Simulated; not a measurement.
According to plane-wave PAW PBEsol, Mo in the hexagonal phase (P6/mmm; Mo on 1a, Mo on 2d) relaxes to a = 4.622 Å, c = 2.534 Å.

Electronic character: metallic (no gap). Gap from PBEsol with spin–orbit coupling: none (metallic).

The bulk modulus is 255 GPa. The relaxed-ion elastic constants in GPa are C11 = 343, C12 = 252, C13 = 140, C33 = 560, C44 = -44.0. The highest mode at Γ lies at 25.2 meV.

The start of the workflow was typed in or built on a structure type; neither database checked (COD, Materials Project) lists it. It is not the phase usual at ambient conditions (space group No. 229). The cell was relaxed with PBEsol under the symmetry of its start. At this level the phase is dynamically unstable (imaginary phonons). The run is not spin-polarised. As this level gives no gap, shear constants depend on the k-mesh and smearing (Fermi–Dirac, 0.1 eV here). Axis ratios of metals converge slowly with the k-mesh, so a and c are less sure than the volume. Spin–orbit coupling is left out wherever it is not named.

Potentials: the earlier of the program's two PAW sets. The files were generated under PBE; for other functionals the program regenerates the frozen cores, and for LDA and PBEsol the local potential too.
